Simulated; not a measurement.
AgHgGe, settings compared

The command:

```bash
dft run input.yaml --threads 1 --pin off --max-ram 2560MiB --backend cpu --events-out ev --progress --plain --runs-dir out
```

input.yaml:

```yaml
crystal:
  lattice:
    - [7.20117, 0.0, 0.0]
    - [-3.600585, 6.236398, 0.0]
    - [0.0, 0.0, 4.226005]
  atoms:
    - { symbol: Ge, position: [0.0, 0.0, 0.0] }
    - { symbol: Hg, position: [0.58159, 0.0, 0.0] }
    - { symbol: Hg, position: [0.41841, 0.41841, 0.0] }
    - { symbol: Hg, position: [0.0, 0.58159, 0.0] }
    - { symbol: Ge, position: [0.3333, 0.6667, 0.5] }
    - { symbol: Ge, position: [0.6667, 0.3333, 0.5] }
    - { symbol: Ag, position: [0.25011, 0.0, 0.5] }
    - { symbol: Ag, position: [0.74989, 0.74989, 0.5] }
    - { symbol: Ag, position: [0.0, 0.25011, 0.5] }
  symmetry: { tolerance: 0.0003 }
kpoints:
  mp_grid: { grid: [3, 3, 4], shift: [0, 0, 0] }
magnetization:
  spin_polarized: false
scf:
  occupations: { method: fermi_dirac }
hamiltonian:
  pseudopotentials: { kind: paw }
  xc: pbe
basis:
  ecutwfc: 420
output:
  forces: true
  stress: true
  eigenvalues: true
```

Origin of the cell: a known structure type with other elements, at an estimated volume, so it need not be a known compound.

The smearing width isn't typed, so it takes its default of 0.1 eV.

Output of this run (shortened):

```
Warning: the atoms were moved onto the symmetric positions of the space group found under crystal.symmetry.tolerance 3.0e-4 (fractional; no operation is sought that the atoms, as they stand i […]
Pseudopotentials: kind: paw
Pseudopotential: Ge, paw, valence charge 14, recommended cutoff 420 eV (normal), Ge.paw
Pseudopotential: Hg, paw, valence charge 20, recommended cutoff 420 eV (normal), Hg.paw
Pseudopotential: Ag, paw, valence charge 19, recommended cutoff 420 eV (normal), Ag.paw
Functional definition: PBE
  exchange = pbe_x(kappa = kappa, mu = beta*pi^2/3)
  correlation = pbe_c(beta = beta)
Crystal: 9 atoms, lattice volume = 189.787 Å³
Basis set: ecut = 420 eV, 3651 PW (Γ), exchange–correlation on 100×100×60 points (8 copies of the dense FFT grid, shifted against one another)
Bands: 96, of which v1, the nominal top of the filled ones, is band 80 counted from 1 (79 counted from 0)
Symmetry: 12 space group operations
[… 8 lines left out …]
Initial density: superposition of atomic densities (neutral atoms: chi_scale 0, normalization atom), corrected by the library's trained network
Functional: x = pbe(κ = 0.804, μ = 0.219515), c = pbe(β = 0.066725)
SCF iter   1: F=—  HF=-77094.871887 eV  Δρ=2.07e-3  dr2=1.17e-2  defer=24
SCF iter   2: F=—  HF=-77094.873348 eV  Δρ=1.26e-3  dr2=5.14e-3  defer=28
SCF iter   3: F=—  HF=-77094.872474 eV  Δρ=3.37e-4  dr2=5.41e-4  defer=28
SCF iter   4: F=—  HF=-77094.872333 eV  Δρ=1.52e-4  dr2=7.05e-5  defer=28
SCF iter   5: F=—  HF=-77094.872316 eV  Δρ=5.94e-5  dr2=1.15e-5  defer=28
SCF iter   6: F=—  HF=-77094.872314 eV  Δρ=3.02e-5  dr2=1.96e-6  defer=28
SCF iter   7: F=—  HF=-77094.872313 eV  Δρ=1.07e-5  dr2=2.09e-7  defer=28
SCF iter   8: F=-77094.872313 eV  HF=-77094.872313 eV  Δρ=3.23e-6  dr2=2.20e-8
SCF 1 converged in 8 iterations: F = -77094.872313 eV  dr2 = 2.20e-8
SCF converged after 8 iterations
Free energy (F): -77094.872313 eV
Harris-Foulkes:  -77094.872313 eV  (|F-HF|=2.04e-9)
Internal energy: -77094.679036 eV  (E = F + TS)
E sigma→0 (E₀):  -77094.775675 eV
Entropy (-TS):   -0.193278 eV (-21.475 meV/atom)
Fermi energy:    13.549713 eV
--- Per-component energies (eV) ---
  E_band       = -2440.642393
  E_kinetic    = 3720.840994
  E_local      = -21751.545035  (includes V_loc(G=0)·N_el)
  E_nonlocal   = 1702.907368
  E_hartree    = 9525.731320
  E_xc         = -1440.991642
  E_vxc        = -1682.897870  (∫ρ·V_xc dr)
  E_paw        = -47589.652889  (= ΣΔE_a)
  E_vpaw       = -3481.415056  (= ΣTr[D̂ρ^β])
  E_aug_tail   = 0.004490  (compensation charges beyond the density's cutoff)
  E_ewald      = -21261.973641
  E_smearing   = -0.193278  (= −TS)
  Σ components = -77094.872313   (vs F -77094.872313, Δ=0.00e0)
--- Forces (eV/Å), atoms counted from 1 ---
  atom   1  Ge    -0.000000     0.000000     0.000000
  atom   2  Hg     0.025822     0.000000     0.000000
  atom   3  Hg    -0.012911    -0.022362     0.000000
  atom   4  Hg    -0.012911     0.022362     0.000000
  atom   5  Ge    -0.000000     0.000000     0.000000
  atom   6  Ge    -0.000000     0.000000     0.000000
  atom   7  Ag    -0.145922    -0.000000     0.000000
  atom   8  Ag     0.072961     0.126372     0.000000
  atom   9  Ag     0.072961    -0.126372     0.000000
  max |Σ_I F_I| component: 1.11e-16 eV/Å
--- Stress (GPa, compression-positive) ---
       -0.584043       0.000000       0.000000
        0.000000      -0.584043       0.000000
        0.000000       0.000000       1.389214
  P = ⅓ Tr σ = 0.0737 GPa (0.737 kbar)
```

The same input was run again with these changes:

1. `scf.occupations.method` fermi_dirac → gaussian; `scf.occupations.width` default → 0.005; `hamiltonian.pseudopotentials` { kind: paw } → { kind: paw, source: jth }
2. `basis.ecutwfc` 420 → "18.4 Ry"
3. `scf.eigensolver.kind` default → davidson; `basis.precision` default → f64
4. `scf.max_iter` default → 1

```csv
run,end,SCF iterations,P (GPa),max force component (eV/Å),gap on mesh (eV),moment (μB),ΔE(σ→0) (meV/atom)
base,converged,8,0.07,0.146,none,–,0
1,converged,11,0.11,0.152,none,–,–
2,converged,9,0.40,0.166,none,–,1313.18
3,converged,8,0.07,0.146,none,–,0.00
4,SCF not converged,1,–,–,–,–,–
```

Energies are compared only where functional, datasets, charge and starting cell are the same.

Not properties of the system: run 2 (too coarse or loose: `basis.ecutwfc` = "18.4 Ry").

Caveats of the base run: no moments, though an odd count or open d shells may carry them; no spin-orbit coupling, though heavy elements are present; the k mesh is coarse if the cell is a metal.

Run 1: the cutoff lies below the datasets' advice.
Run 2: the cutoff lies below the datasets' advice.

Time of the base run: 7.3 s of wall time on 1 CPU thread(s) of a shared host, from the program's own first density.
